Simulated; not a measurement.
Crystals of one structure type (rock salt) and one family of elements, relaxed and computed with plane-wave PAW PBE.

| crystal | V (Å³/atom) | K_Hill (GPa) |
|---|---|---|
| LuN | 13.50 | 170 |
| YP | 22.79 | ? |
| LaAs | 29.71 | 65.0 |
| LaBi | 36.94 | 47.3 |

Q: Fit a straight line to ln K against ln V and predict the withheld value.

A: Least squares on the 3 shown rows: ln K = -1.26 × ln V + (8.422), with a scatter of 2 %. For YP this gives 88.5. The run itself gave 85.6, clearly more than the scatter away. With two parameters fitted to three rows, the scatter understates the uncertainty of a prediction, so this miss doesn't show that YP departs from the trend.

Standing as an ambient phase not checked: LuN, rock salt; YP, rock salt; LaAs, rock salt; LaBi, rock salt. All cells were relaxed under the symmetry of their starts (and spin orders); stability against distortions was not tested throughout. Rows with no word on spin ran without spin polarisation. Scalar-relativistic: spin–orbit coupling is off unless named, which matters more the heavier the elements.

Potentials: the later of the program's two PAW sets.
